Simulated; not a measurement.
## Property card for GaN

GaN:
```yaml
crystal:
  lattice:
    - [3.18112, 0.00000, 0.00000]
    - [-1.59056, 2.75493, 0.00000]
    - [0.00000, 0.00000, 15.57333]
  atoms:
    - { symbol: Ga, position: [0.00000, 0.00000, 0.99975] }
    - { symbol: Ga, position: [0.00000, 0.00000, 0.49975] }
    - { symbol: Ga, position: [0.66667, 0.33333, 0.83328] }
    - { symbol: Ga, position: [0.33333, 0.66667, 0.33328] }
    - { symbol: Ga, position: [0.66667, 0.33333, 0.16657] }
    - { symbol: Ga, position: [0.33333, 0.66667, 0.66657] }
    - { symbol: N, position: [0.00000, 0.00000, 0.87464] }
    - { symbol: N, position: [0.00000, 0.00000, 0.37464] }
    - { symbol: N, position: [0.66667, 0.33333, 0.70808] }
    - { symbol: N, position: [0.33333, 0.66667, 0.20808] }
    - { symbol: N, position: [0.66667, 0.33333, 0.04138] }
    - { symbol: N, position: [0.33333, 0.66667, 0.54138] }
```

Space group P6_3mc (No. 186); conventional cell a = b = 3.1811 Å, c = 15.5733 Å, α = β = 90.00°, γ = 120.00°.

Method: PBEsol in a plane-wave PAW code. Geometry: relaxed at this level of theory. Other levels are named where they apply.

**Cell and energy**

* **Volume per atom**: 11.37 Å³
* **Density**: 6.11 g/cm³
* **Formation energy from the elements (no fitted shifts)**: -0.58 eV/atom

**Electronic structure**

Band gap: 1.76 eV (direct)
Valence-band maximum: at Γ
Conduction-band minimum: at Γ
Electron effective mass: 0.16 mₑ (isotropic)
Electron effective mass with spin–orbit coupling: 0.16 mₑ (isotropic)
Hole effective mass, band 1 of 2 at the edge: 2.3 along x, 2.0 along z (mₑ)
Hole effective mass, band 2 of 2 at the edge: 0.15 along x, 2.0 along z (mₑ)
Hole effective mass with spin–orbit coupling: 2.0 along z (mₑ)
HSE06 gap on the PBEsol cell: 3.06 eV
Gap with spin–orbit coupling: 1.75 eV

**Mechanics**

* **Bulk modulus (Birch–Murnaghan fit)**: 188 GPa
* **Pressure derivative B′**: 4.4
* **Elastic constants (relaxed ions, GPa)**: C11 = 342, C12 = 134, C13 = 88.8, C33 = 388, C44 = 91.5
* **Mechanical stability**: stable (all eigenvalues of C positive)
* **Hill bulk and shear moduli**: 188 and 106 GPa
* **Young's modulus**: 269 GPa
* **Poisson's ratio**: 0.26
* **Debye temperature from the elastic constants**: 614 K
* **Piezoelectric stress constants (proper, relaxed ions, C/m²)**: e15 = e24 = 0.24, e31 = e32 = 0.28, e33 = -0.53

**Dielectric response**

- Electronic dielectric constant ε∞ (DFPT) = 5.96 (xx = yy), 6.03 (zz)
- Static dielectric constant ε0 (ions relaxed, cell fixed) = 10.4 (xx = yy), 10.8 (zz)
- Born charges (a third of the trace) = Ga +2.64 to +2.67, N -2.66 to -2.65 e

**Phonons**

- Highest zone-centre frequency (without LO–TO term) = 706 cm⁻¹
- Zone-centre stability = no imaginary mode at Γ

A made-up cell: these elements were put on the sites of a structure type. Its sites differ from those of the usual phase in this space group: another stacking or structure type. Symmetry was held in the PBEsol relaxation. Signs of piezoelectric constants follow the polarity of the cell as given. The references are the lowest solids computed at this level, not always the standard phases (solids in place of the gases). Spin–orbit coupling is left out wherever it is not named.

Potentials: the later of the program's two PAW sets.
